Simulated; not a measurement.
Starting cell, InI (space group Cmcm):

```
CELL_PARAMETERS angstrom
      2.43565    -6.52063     0.00000
      2.43565     6.52063     0.00000
      0.00000     0.00000     4.93259
ATOMIC_POSITIONS crystal
  In 0.39417 0.60583 0.75000
  In 0.60583 0.39417 0.25000
  I  0.14370 0.85630 0.75000
  I  0.85630 0.14370 0.25000
```

In this cell atom 3 (I, nearest neighbour In at 3.266 Å; its periodic images, 4.9 Å or more away, move with it) is moved by s along Cartesian [110], unit vector (0.707, 0.707, 0.000); all other atoms and the cell stay fixed.

These are PBE (plane waves to 420 eV, PAW, scalar-relativistic) values and carry that method's errors. k mesh 6×6×6 (Γ-centred), Fermi-Dirac smearing 0.05 eV. The energy includes the smearing's −TS. InI was relaxed with its symmetry unable to fall. Spin-orbit coupling is left out, though I is heavy. The zero of ΔE is the undisplaced structure.

Successive frames, forces in eV/Å:

```tsv
frame	ΔE (meV/cell)	F on In1	F on In2	F on I3	F on I4
s = 0.390 Å	70	(0.020, 0.090, 0.000)	(0.138, -0.001, 0.000)	(-0.263, -0.243, 0.000)	(0.105, 0.154, 0.000)
s = 0.260 Å	32	(0.013, 0.074, 0.000)	(0.074, -0.002, 0.000)	(-0.162, -0.175, 0.000)	(0.074, 0.103, 0.000)
s = 0.130 Å	8	(0.007, 0.049, 0.000)	(0.031, -0.003, 0.000)	(-0.077, -0.097, 0.000)	(0.039, 0.051, 0.000)
s = 0.000 Å	0	(0.000, 0.001, 0.000)	(0.000, -0.001, 0.000)	(0.000, 0.001, 0.000)	(0.000, -0.001, 0.000)
```

Problem. What are the energy and the forces in the next frame, s = -0.130 Å?

Solution. ΔE (meV/cell) = 9.

```csv
atom,Fx,Fy,Fz
In1,-0.004,-0.082,0.000
In2,-0.028,0.005,0.000
I3,0.076,0.132,0.000
I4,-0.044,-0.054,0.000
```

(For displaced atoms, the force is minus the slope of the energy, and its curvature is a force constant, which sets phonon frequencies.)
